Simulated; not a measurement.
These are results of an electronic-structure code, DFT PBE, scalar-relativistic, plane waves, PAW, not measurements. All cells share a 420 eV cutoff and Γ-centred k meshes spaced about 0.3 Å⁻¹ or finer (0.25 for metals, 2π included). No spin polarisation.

Formation energies are uncorrected and refer to the elements' standard structures at the same level.

These are static total energies at zero pressure. Kohn–Sham gaps at this level usually fall short of measured ones. The reference form of Se is held partly by dispersion forces, which this level lacks.

The competitors are the elements and 15 reference phases of this chemical system (from databases or known types, among them CdSe, CdSe2, Mg15Cd, Mg2Cd, Mg3Cd, Mg5Cd, Mg5Se, Mg7Cd), relaxed at the same level; other known phases may be missing.

Task: Suggest a crystal containing Mg, Cd and Se that lies within 0.1 eV/atom of the hull of database phases or under it, with a gap near 1.0 eV.

Result: MgCd3Se4, space group I-42m (No. 121), at -0.786 eV/atom against the elements, with a gap of 0.99 eV on its mesh. Mg is surrounded by 4 Se at 2.60 Å; Cd on a site of symmetry -4 has 4 Se at 2.68 Å; around Cd on a site of symmetry -42m lie 4 Se at 2.68 Å; around Se lie 1 Mg at 2.60 Å and 3 Cd at 2.68 Å.

```
CELL_PARAMETERS angstrom
-3.07236 3.07236 6.14275
3.07236 -3.07236 6.14275
3.07236 3.07236 -6.14275
ATOMIC_POSITIONS crystal
Mg 0.00000 0.00000 0.00000
Cd 0.25000 0.75000 0.50000
Cd 0.75000 0.25000 0.50000
Cd 0.50000 0.50000 0.00000
Se 0.87817 0.36647 0.00000
Se 0.36647 0.87817 0.00000
Se 0.12183 0.12183 0.48830
Se 0.63353 0.63353 0.51170
```

The lowest competing mixture:

| phase | space group | source | share of atoms | ΔE_f (eV/atom) |
| --- | --- | --- | --- | --- |
| CdSe | F-43m (No. 216) | Materials Project | 0.7500 | -0.633 |
| MgSe | P6_3mc (No. 186) | Materials Project | 0.2500 | -1.261 |

The candidate lies level with it within the noise. The candidate matches no cell in the subsets of the Crystallography Open Database and the Materials Project at hand. The answer needn't be unique; the calculation gave this one.
